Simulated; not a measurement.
Input:

TiHg:
```cif
data_Hg2Ti2
_chemical_formula_sum 'Ti2 Hg2'
_space_group_name_H-M_alt 'P 1'
_space_group_IT_number 1
_cell_length_a 3.01439
_cell_length_b 3.01439
_cell_length_c 8.18339
_cell_angle_alpha 90.000
_cell_angle_beta 90.000
_cell_angle_gamma 90.000
loop_
_space_group_symop_operation_xyz
  'x, y, z'
loop_
_atom_site_label
_atom_site_type_symbol
_atom_site_fract_x
_atom_site_fract_y
_atom_site_fract_z
_atom_site_occupancy
Ti1 Ti 0.50000 0.50000 0.00000 1
Hg1 Hg 0.00000 0.00000 0.75000 1
Ti2 Ti 0.50000 0.50000 0.50000 1
Hg2 Hg 0.00000 0.00000 0.25000 1
```
The run is spin-polarised.

This is the r²SCAN-relaxed structure.

### Question
All from r²SCAN in a plane-wave PAW code, unless another level is named. Give the magnetic order.

### Answer
antiferromagnetic.

Space group P4/mmm. The first step of the workflow began from a Materials Project structure, measured or hypothetical; the Crystallography Open Database files this formula in space group No. 123, but the cells were not matched. Whether it is the stable phase at ambient conditions was not checked. The cell was relaxed with r²SCAN under the symmetry of its start, as lowered by the spin order; its stability against distortions is not shown here. Spin order of the final state: antiferromagnetic, chosen from 4 collinear starts compared on coarse meshes (ties went to the first, and starts can fall back to one state), not a proven ground state. Other orbital occupations within this spin state were not tried. Spin–orbit coupling is left out wherever it is not named.

Potentials: the later of the program's two PAW sets.
